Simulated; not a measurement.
A sheet of C₆H (diamond (111) sheet of 6 bilayers, P-3m1 in the vacuum cell, 14 atoms) under equal strain ε along x and y, atoms relaxed, plane-wave PAW PBE. Strained cells keep size and symmetry, so buckling is not allowed; words on stability below refer to the unstrained layer.

```csv
ε (%),tension xx (N/m),gap on the k-mesh (eV)
-4,-74.30,2.24
-2,?,?
0,-0.01,2.70
2,27.93,2.86
4,50.76,2.97
```

Problem. Fit the shown tensions and predict the withheld one.

Solution. A parabola gives σ = -0.18 + 1561.8ε + (-7262)ε² N/m, whose slope estimates C11 + C12. At ε = -0.02 that is -34.32 N/m. The run itself gave -33.80 N/m.

Problem. Do the same for the gap, with a straight line.

Solution. E_g = 2.65 + (9.30)ε eV gives 2.46 eV. The run gave 2.50 eV.

The layer was typed in or built on a layer type; whether it exists free-standing was not checked. The PBE relaxation kept the symmetry of its start; its stability against distortions is not shown here.

Potentials: the later of the program's two PAW sets.
